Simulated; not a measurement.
PbS (rock salt)

```
PbS
1.0
    0.00000     2.95135     2.95135
    2.95135     0.00000     2.95135
    2.95135     2.95135     0.00000
Pb S
1 1
Direct
  0.50000   0.50000   0.50000
  0.00000   0.00000   0.00000
```

All values below come from PBEsol (plane waves to 420 eV, PAW, scalar-relativistic). Harmonic phonons by density-functional perturbation theory on a 10×10×10 k mesh, in cm⁻¹; i marks imaginary ones, q is in fractions of the reciprocal vectors of the cell shown, and the three acoustic modes at Γ are left out. The non-analytic (LO-TO) term is not included, so polar modes at Γ have their transverse values. The program warned that its band solver left a few bands short of their tolerance. PbS was relaxed with its symmetry unable to fall. Spin-orbit coupling is left out, though Pb is heavy. The relaxation of PbS began in P3_121 and ended in this group.

**Question.** Does any mode at Γ, L = (0.5, 0.0, 0.0), X = (0.5, 0.5, 0.0) come out imaginary?

**Answer.** No imaginary mode at these points (lowest 41 cm⁻¹ at X = (0.5, 0.5, 0.0)); other wave vectors were not tested.

**Question.** List the wavenumbers at Γ, L = (0.5, 0.0, 0.0), X = (0.5, 0.5, 0.0), with degeneracies.

**Answer.** 
| q | wavenumbers (cm⁻¹) |
|---|---|
| Γ | 68 (×3) |
| L = (0.5, 0.0, 0.0) | 53 (×2), 107, 197 (×2), 233 |
| X = (0.5, 0.5, 0.0) | 41 (×2), 58, 102 (×2), 105 |
